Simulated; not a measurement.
A 2-atom cell of RbH started from a crystallographic database with hydrogen sites as listed, relaxed with r2SCAN in a PAW code. It is cubic, Fm-3m (No. 225); a = 6.004 Å in the conventional setting, 27.06 Å³ an atom. Rb is surrounded by 6 H at 3.00 Å; H is surrounded by 6 Rb at 3.00 Å.

The axes x, y and z are those of this cell:
```
Rb H
1.0
     0.00000    3.00215    3.00215
     3.00215    0.00000    3.00215
     3.00215    3.00215    0.00000
Rb H
1 1
Direct
  0.00000 0.00000 0.00000
  0.50000 0.50000 0.50000
```

Unstrained: PBE gives a direct gap of 2.911 eV at L. With r2SCAN the gap is 3.323 eV and direct, at L. With HSE06 the gap is 3.907 eV and direct, at L. Meshes: PBE 8×8×8, r2SCAN 8×8×8, HSE06 6×6×6. Strains are changes of length per length, and xy shears are angles. After each strain the atoms were relaxed again with r2SCAN in this cell and within any symmetry left, so distortions that break it or need a larger cell weren't tested; points keep the names that they have in the unstrained zone. Spin-unpolarised throughout; all numbers are computed.

(1) Apply uniaxial -5.64 % along y, other directions held. How far does the gap move, against the unstrained cell?

(2) Apply isotropic +5.75 % on every length. How far does the gap move, against the unstrained cell?

(3) Estimate what xy shear, engineering strain (angle) +4.86 % does to the gap.

(4) One strain changed the r2SCAN stress by xx +0.26, yy +0.26, zz +2.21 GPa (compression positive) and the gap by -0.046 eV (PBE), -0.047 eV (r2SCAN), -0.031 eV (HSE06). Which kind of strain was it, and roughly how large?

## Answers

(1) PBE: the gap goes from 2.911 to 2.867 eV (-0.045 eV). r2SCAN: the gap goes from 3.323 to 3.277 eV (-0.046 eV). HSE06: the gap goes from 3.907 to 3.877 eV (-0.030 eV). The r2SCAN energy rises by 9.3 meV an atom.

(2) PBE: the gap goes from 2.911 to 2.933 eV (+0.022 eV). r2SCAN: the gap goes from 3.323 to 3.349 eV (+0.027 eV). HSE06: the gap goes from 3.907 to 3.885 eV (-0.022 eV). The r2SCAN energy rises by 25.8 meV an atom.

(3) PBE: the gap goes from 2.911 to 2.832 eV (-0.079 eV); it turns from direct (L) to indirect (L → L [(1/2, 1/2, 1/2)]); the L points, equivalent before, split by 72 meV, and the valence top lies at those like (0, 1/2, 0); the L points, equivalent before, split by 82 meV, and the conduction bottom lies at those like (1/2, 1/2, 1/2). r2SCAN: the gap goes from 3.323 to 3.249 eV (-0.073 eV); the edges move from L to L → L [(1/2, 1/2, 1/2)]; the L points, equivalent before, split by 75 meV, and the valence top lies at those like (0, 1/2, 0); the L points, equivalent before, split by 70 meV, and the conduction bottom lies at those like (1/2, 1/2, 1/2). HSE06: the gap goes from 3.907 to 3.825 eV (-0.082 eV); the edges move from L to L → L [(1/2, 1/2, 1/2)]; the L points, equivalent before, split by 81 meV, and the valence top lies at those like (0, 1/2, 0); the L points, equivalent before, split by 80 meV, and the conduction bottom lies at those like (1/2, 1/2, 1/2). The r2SCAN energy rises by 1.4 meV an atom.

(4) Uniaxial -5.75 % along z, other directions held. The pattern of the stress gives the kind; the size needs the stiffness, so it is an estimate.

Spin-orbit coupling is left out.

The meshes of the hybrids are coarse, so their gaps aren't converged to the digits shown.

Wall-clock times with 2 atoms in the input: PBE single point (5 runs), 0.42 to 0.86 s each; r2SCAN single point (5 runs), 1.1 to 2.3 s each; HSE06 single point (5 runs), 14 to 22 s each. They ran on 4 threads of Arm Neoverse V2. Launch command: `dft run input.yaml --threads 4 --pin off --max-ram 4608MiB --backend cpu --events-out ev --progress --plain --runs-dir out`. The times give a sense of scale, and aren't a controlled comparison. The hosts were shared, so the times are rough. The program was a development build.
